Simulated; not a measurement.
Relaxed PbI2 (CdI2 type):

```yaml
crystal:
  lattice:
    - [4.43893, 0.00000, 0.00000]
    - [-2.21946, 3.84423, 0.00000]
    - [0.00000, 0.00000, 6.74097]
  atoms:
    - { symbol: Pb, position: [0.00000, 0.00000, 0.00000] }
    - { symbol: I, position: [0.33333, 0.66667, 0.28027] }
    - { symbol: I, position: [0.66667, 0.33333, 0.71973] }
```

All values below come from PBEsol-D3(BJ) (plane waves to 420 eV, PAW, scalar-relativistic). k mesh 7×7×4 (Γ-centred), Fermi-Dirac smearing 0.05 eV. PbI2 was relaxed with its symmetry unable to fall. Spin-orbit coupling is left out, though I and Pb are heavy.

One atom of the cell was then moved (with its periodic images), all else fixed, and the forces (eV/Å) came out as:

```json
[
 {"atom": "Pb1", "Fx": "0.000", "Fy": "0.000", "Fz": "-0.709"},
 {"atom": "I2", "Fx": "0.000", "Fy": "0.000", "Fz": "-0.363"},
 {"atom": "I3", "Fx": "0.000", "Fy": "0.000", "Fz": "1.072"}
]
```

Problem. Which atom was moved, and by which vector (Å)?

Solution. I3, by (0.00, 0.00, -0.32), 0.32 Å in all.

(For displaced atoms, the force is minus the slope of the energy, and its curvature is a force constant, which sets phonon frequencies.)
